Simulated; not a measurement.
# MoSi2-type PaAg₂

Method: PBE+U (U_eff = 3 eV on Pa 5f), scalar-relativistic; collinear spin; PAW, 420 eV, 12×12×12 k-mesh, Gaussian smearing of 0.05 eV. The datasets are the program's generated set soft_2.

```
CELL_PARAMETERS angstrom
-1.81359 1.81359 5.21250
1.81359 -1.81359 5.21250
1.81359 1.81359 -5.21250
ATOMIC_POSITIONS crystal
Pa 0.00000 0.00000 0.00000
Ag 0.31381 0.31381 0.00000
Ag 0.68619 0.68619 0.00000
```

The structure was built from a prototype; whether the compound forms in it isn't claimed.

Magnetic state: ferromagnetic, site spin moments Pa 0.97 μB.

Task: Which orbitals carry the states at the Fermi level, and how many states are there?

Result: Within 0.1 eV of it: Pa 6d 66 %, Pa 5f 17 % (shares among the projected shells; no valence p shell of Pa is among them). The density of states at the Fermi level is about 1.8 states/eV per cell, averaged over 0.3 eV.

Density of states (tetrahedra, averaged over 0.4 eV; states/eV per cell of 3 atoms; energy in eV from the Fermi level; projections on Löwdin-orthogonalised atomic orbitals, summed over sites):

| E | total | Ag 4d up | Ag 4d down | Pa 5f up | Pa 5f down | Pa 6d up |
| --- | --- | --- | --- | --- | --- | --- |
| -6.45 | 0.2 | 0.0 | 0.0 | 0.0 | 0.0 | 0.0 |
| -6.05 | 1.8 | 0.7 | 0.6 | 0.0 | 0.0 | 0.1 |
| -5.65 | 11.9 | 5.2 | 5.1 | 0.0 | 0.0 | 0.3 |
| -5.25 | 10.3 | 4.6 | 4.7 | 0.0 | 0.0 | 0.2 |
| -4.85 | 8.4 | 3.7 | 3.8 | 0.0 | 0.0 | 0.2 |
| -4.45 | 10.5 | 5.0 | 4.8 | 0.1 | 0.0 | 0.1 |
| -4.05 | 7.9 | 3.6 | 3.9 | 0.0 | 0.0 | 0.1 |
| -3.65 | 1.5 | 0.5 | 0.5 | 0.0 | 0.0 | 0.1 |
| -3.25 | 1.0 | 0.2 | 0.2 | 0.0 | 0.0 | 0.1 |
| -2.85 | 1.0 | 0.1 | 0.1 | 0.1 | 0.0 | 0.2 |
| -2.45 | 1.6 | 0.1 | 0.1 | 0.4 | 0.0 | 0.3 |
| -2.05 | 2.2 | 0.1 | 0.1 | 0.7 | 0.0 | 0.3 |
| -1.65 | 3.0 | 0.2 | 0.1 | 1.0 | 0.0 | 0.5 |
| -1.25 | 1.2 | 0.1 | 0.1 | 0.1 | 0.0 | 0.4 |
| -0.85 | 1.7 | 0.1 | 0.1 | 0.1 | 0.0 | 0.6 |
| -0.45 | 2.2 | 0.1 | 0.1 | 0.1 | 0.1 | 0.7 |
| -0.05 | 1.7 | 0.1 | 0.0 | 0.2 | 0.1 | 0.6 |
| 0.35 | 2.9 | 0.1 | 0.1 | 0.5 | 0.2 | 0.8 |
| 0.75 | 4.9 | 0.1 | 0.1 | 2.0 | 0.6 | 0.7 |
| 1.15 | 6.4 | 0.1 | 0.1 | 3.4 | 1.5 | 0.4 |
| 1.55 | 12.2 | 0.1 | 0.1 | 6.0 | 4.6 | 0.6 |
| 1.95 | 9.8 | 0.0 | 0.1 | 1.9 | 6.3 | 0.5 |
| 2.35 | 4.5 | 0.0 | 0.0 | 0.3 | 2.6 | 0.6 |
| 2.75 | 2.8 | 0.0 | 0.0 | 0.2 | 0.5 | 0.8 |
| 3.15 | 2.7 | 0.0 | 0.0 | 0.1 | 0.3 | 0.6 |
| 3.55 | 2.4 | 0.1 | 0.0 | 0.0 | 0.1 | 0.8 |
| 3.95 | 2.1 | 0.0 | 0.0 | 0.0 | 0.1 | 0.2 |

Open d and f shells can converge to several self-consistent states; this is the one that the run reached. No spin–orbit coupling, a notable omission for heavy elements. Site moments are of spin, integrated over atomic spheres. A U this large suits insulating oxides and halides; in metallic or weakly ionic compounds it tends to overlocalise the f shell and to swell the cell, often by several per cent. Moments, order and f weight that it makes in a metal aren't predictions. Only parallel moments were tried, so the real magnetic order may be another.

The run behind this (3 atoms in its input, 2 SCF iterations) took 2.5 min (wall time) on 2 threads (processor not recorded). The program was a development build.
